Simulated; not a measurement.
A starting guess for Tc:

```
CELL_PARAMETERS angstrom
      2.74000     0.00000     0.00000
     -1.37000     2.37291     0.00000
      0.00000     0.00000     4.39496
ATOMIC_POSITIONS crystal
  Tc 0.33333 0.66667 0.75000
  Tc 0.66667 0.33333 0.25000
```

Q: What pressure does PBE+D3(BJ) in a plane-wave PAW code find here?

A: -4.3 GPa.

Q: Cell and atoms are relaxed under the start's symmetry. What changes?

A: The volume shrinks by 1.4 % and the energy changes by -3 meV/atom; space group P6_3/mmc. Structure at the end of this first relaxation, on a 14×14×8 k-mesh:
```
CELL_PARAMETERS angstrom
      2.72893     0.00000     0.00000
     -1.36447     2.36332     0.00000
      0.00000     0.00000     4.36907
ATOMIC_POSITIONS crystal
  Tc 0.33333 0.66667 0.75000
  Tc 0.66667 0.33333 0.25000
```

Symmetry was held in the PBE+D3(BJ) relaxation. The run is not spin-polarised. The pairwise dispersion correction was not fitted to metals.

Potentials: the earlier of the program's two PAW sets.
